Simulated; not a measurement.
TiOs:
```
TiOs
1.0
    3.03960     0.00000     0.00000
    0.00000     3.03960     0.00000
    0.00000     0.00000     3.03960
Ti Os
1 1
Cartesian
  1.51980   1.51980   1.51980
  0.00000   0.00000   0.00000
```

Relaxed with LDA.

**Question.** Decompose the optical modes at the zone centre into irreducible representations, and say which are infrared and Raman allowed.

**Answer.** Point group m-3m: Γ_opt = T1u. Infrared: T1u. Raman: none.

**Question.** Assign frequencies (DFPT, LDA (plane waves, PAW)).

**Answer.** T1u 238 cm⁻¹.

Space group Pm-3m (CsCl type). The first step of the workflow began from a Materials Project structure, measured or hypothetical; the Crystallography Open Database files this formula in space group No. 221, but the cells were not matched. Whether it is the stable phase at ambient conditions was not checked. The LDA relaxation kept the symmetry of its start; of distortions, only those at the zone centre were tested. No spin polarisation was allowed. As this level gives no gap, phonon frequencies hold no LO–TO term and depend on the k-mesh and smearing (Fermi–Dirac, 0.1 eV here). Spin–orbit coupling is left out wherever it is not named.

Potentials: the later of the program's two PAW sets.
